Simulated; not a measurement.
Data:

MnPt3:
```
CELL_PARAMETERS angstrom
      3.90918     0.00000     0.00000
      0.00000     3.90918     0.00000
      0.00000     0.00000     3.90918
ATOMIC_POSITIONS crystal
  Mn 0.00000 0.00000 0.00000
  Pt 0.00000 0.50000 0.50000
  Pt 0.50000 0.00000 0.50000
  Pt 0.50000 0.50000 0.00000
```
The run is spin-polarised.

This is the r²SCAN-relaxed structure.

Task: All from r²SCAN (plane waves, PAW), unless another level is named. Predict the magnetic order.

Result: ferromagnetic.

Space group Pm-3m (Cu3Au type). The workflow started from a Materials Project entry (that database holds measured and hypothetical structures alike); the Crystallography Open Database files this formula in space group No. 221, but the cells were not matched. Its standing as an ambient phase is unchecked. The cell was relaxed with r²SCAN under the symmetry of its start; whether a distortion lowers the energy is not shown. Magnetic state: ferromagnetic, chosen from 4 collinear starts compared on coarse meshes (ties went to the first, and starts can fall back to one state), not a proven ground state. Other orbital occupations within this spin state were not tried. For itinerant 3d metals, meta-GGAs of the SCAN family and hybrids are commonly reported to give too large moments. Spin–orbit coupling is left out wherever it is not named.

Potentials: the later of the program's two PAW sets.
